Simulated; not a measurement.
A starting guess for AlPd:

```yaml
crystal:
  lattice:
    - [0.00000, 2.45513, 2.45513]
    - [2.45513, 0.00000, 2.45513]
    - [2.45513, 2.45513, 0.00000]
  atoms:
    - { symbol: Pd, position: [0.00000, 0.00000, 0.00000] }
    - { symbol: Al, position: [0.50000, 0.50000, 0.50000] }
```

Problem. What pressure does DFT-PBE with PAW potentials find here?

Solution. 19.4 GPa.

Problem. Cell and atoms are relaxed under the start's symmetry. What changes?

Solution. The volume grows by 13.9 % and the energy changes by -110 meV/atom; space group Fm-3m. Structure at the end of this first relaxation, on a 12×12×12 k-mesh:
```yaml
crystal:
  lattice:
    - [0.00000, 2.56393, 2.56393]
    - [2.56393, 0.00000, 2.56393]
    - [2.56393, 2.56393, 0.00000]
  atoms:
    - { symbol: Pd, position: [0.00000, 0.00000, 0.00000] }
    - { symbol: Al, position: [0.50000, 0.50000, 0.50000] }
```

The start of the workflow was typed in or built on a structure type; neither database checked (COD, Materials Project) lists it. Whether it is the stable phase at ambient conditions was not checked. The PBE relaxation kept the symmetry of its start; whether a distortion lowers the energy is not shown. No spin polarisation was allowed.

Potentials: the earlier of the program's two PAW sets.
